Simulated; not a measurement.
**Polymorphs of CoBr4**

These are results of DFT PBE, scalar-relativistic, plane waves, PAW, not measurements. All cells share a 420 eV cutoff and Γ-centred k meshes spaced at most about 0.3 Å⁻¹ (about 0.25 or finer for metals, 2π included). Spin is collinear in cells that carry moments; the others ran without spin or lost their moments.

The zero of energy is the elements' standard structures at the same level; no fitted shifts are applied. The references include crystalline Br.

These are static total energies at zero pressure. Larger cells and other orderings weren't all tried, so the list isn't exhaustive. No dispersion correction is applied, so the spacing and binding between layers, chains or molecules are poorly described (Cmmm, R3m, I-43m, P-43m, P-6m2), and this can change margins and order among such cells. Kohn–Sham gaps at this level usually fall short of measured ones. In such compounds of Co a zero gap at this level may well be an artefact, since no Hubbard U is applied. A magnetic state wasn't ruled out in cells without spin, among them Cmmm. The reference form of Br is held partly by dispersion forces, which this level lacks. Another magnetic order may lie lower.

Invented guesses were relaxed alike, and ends that match in structure, energy and magnetic state were merged. ΔE counts from the first row. Coordination counts Br atoms around Co (those within 1.25 times the shortest such distance or 1.15 times the sum of covalent radii). The ends were matched against large subsets of the Crystallography Open Database and the Materials Project, so a missing match doesn't prove that a structure is unreported.

```tsv
#	reached from	type and space group	atoms	Å³/atom	coordination	ΔE (meV/atom)	gap on mesh (eV)	moments	in databases	checks
1	FeCl4 type (Cmmm)	Cmmm (No. 65)	5	31.7	Co 6	0	0.00	none	no match	-
2	random cell	R3m (No. 160)	5	48.0	Co 4	21	0.26	parallel, 2.7 μB	no match	-
3	random cell	I-43m (No. 217)	5	46.6	Co 4	21	0.29	parallel, 2.7 μB	no match	-
4	SnI4 type (P-43m)	P-43m (No. 215)	5	45.6	Co 4	21	0.30	parallel, 2.7 μB	no match	unstable against strain, though with no imaginary mode at Γ (other wave vectors untested)
5	random cell	P-6m2 (No. 187)	5	36.4	Co 3	215	0.00	parallel, 2.1 μB	no match	-
6	random cell	Pm-3m (No. 221)	5	24.8	Co 6	370	0.00	parallel, 1.8 μB	no match	-
7	random cell	I4/mmm (No. 139)	5	27.1	Co 8	519	0.00	parallel, 2.4 μB	no match	-
8	CrGa4 type (Im-3m)	Im-3m (No. 229)	5	26.9	Co 8	533	0.00	parallel, 2.4 μB	no match	-
```

The lowest: Space group Cmmm (No. 65), orthorhombic, a = 8.615 Å, b = 11.012 Å, c = 3.343 Å. Around Co lie 6 Br at 2.38–2.39 Å; around Br on a site of symmetry 2mm lies 1 Co at 2.38 Å; Br on a site of symmetry m2m is surrounded by 2 Co at 2.39 Å. Its energy over the elements is −0.20 eV/atom. It lies below the elements, which doesn't yet make it stable against other compounds or structures. An observed structure of this formula, if there is one, may be missing.

```
Co Br
1.0
     4.30767   -5.50602    0.00000
     4.30767    5.50602    0.00000
     0.00000    0.00000    3.34333
Co Br
1 4
Cartesian
  4.3077 0.0000 1.6717
  6.6902 0.0000 1.6717
  4.3077 -1.7034 0.0000
  4.3077 1.7034 0.0000
  1.9252 0.0000 1.6717
```

The second: Space group R3m (No. 160), trigonal, a = 7.967 Å, c = 13.090 Å. Around Co lie 4 Br at 2.28 Å; Br on a site of symmetry m has 1 Co at 2.28 Å; around Br on a site of symmetry 3m lies 1 Co at 2.28 Å. Counting Br atoms around Co, the first has Co 6 and the second has Co 4. Cells relaxed within their symmetry can be saddle points. Some candidate types were left out of the draw beforehand, so a known form may be missing.
